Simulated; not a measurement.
HgO:
```
HgO
1.0
    6.58147     0.00000     0.00000
    0.00000     5.38607     0.00000
    0.00000     0.00000     3.47691
Hg O
4 4
Direct
  0.61448   0.75000   0.74976
  0.38552   0.25000   0.25024
  0.88552   0.25000   0.24976
  0.11448   0.75000   0.75024
  0.86380   0.75000   0.08518
  0.13620   0.25000   0.91482
  0.63620   0.25000   0.58518
  0.36380   0.75000   0.41482
```

Plane-wave PAW LDA gives a gap of 1.24 eV without spin–orbit coupling, maximum off the standard path, at k = (0.000, 0.490, 0.167), minimum off the standard path, at k = (0.000, -0.052, -0.109).

### Question
What happens when spin–orbit coupling is switched on?

### Answer
The gap shrinks by 0.03 eV, to 1.21 eV; maximum on the Y–T line, 36 % of the way from Y, minimum off the standard path, at k = (0.000, -0.089, -0.115).

### Question
Give the electron effective mass with spin–orbit coupling.

### Answer
0.55, 0.69, 16 mₑ (principal values).

Space group Pnma. The workflow started from a Materials Project entry (that database holds measured and hypothetical structures alike); the Crystallography Open Database files this formula in space group No. 62, but the cells were not matched. Whether it is the stable phase at ambient conditions was not checked. The cell was relaxed with LDA under the symmetry of its start; its stability against distortions is not shown here. A crystal of weakly bound chains computed without a dispersion correction: the cell and the soft elastic constants depend strongly on that.

Potentials: the later of the program's two PAW sets.
